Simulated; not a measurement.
Li$_{2}$S:
```xyz
3
Lattice="0.0000 2.8452 2.8452 2.8452 0.0000 2.8452 2.8452 2.8452 0.0000" Properties=species:S:1:pos:R:3 pbc="T T T"
Li     1.4226     1.4226     1.4226
Li     4.2678     4.2678     4.2678
S      0.0000     0.0000     0.0000
```

Relaxed with r²SCAN. Special points in fractions of this cell's reciprocal vectors: Γ (0.000, 0.000, 0.000); X (0.500, 0.000, 0.500); U (0.625, 0.250, 0.625); K (0.375, 0.375, 0.750); L (0.500, 0.500, 0.500); W (0.500, 0.250, 0.750).

Question: List the band energies nearest the valence-band maximum at these points for r²SCAN (plane waves, PAW).

Answer: In eV from the valence-band maximum; about four levels below and three above (degenerate sets whole), none deeper than 8.9 eV; points with the same levels are listed once.

```csv
k,below,above
Γ,0.00 0.00 0.00,4.96 6.91 6.91 6.91
X,-2.22 -1.43 -1.43,3.87 7.72 12.16 12.16
U,-2.08 -2.01 -1.15,5.10 8.71 10.33
L,-2.92 -0.51 -0.51,6.84 7.19 7.19
W,-1.86 -1.86 -1.75,5.96 8.08 9.61 9.61
```

Space group Fm-3m (anti-fluorite). Symmetry was held in the r²SCAN relaxation.

Potentials: the later of the program's two PAW sets.
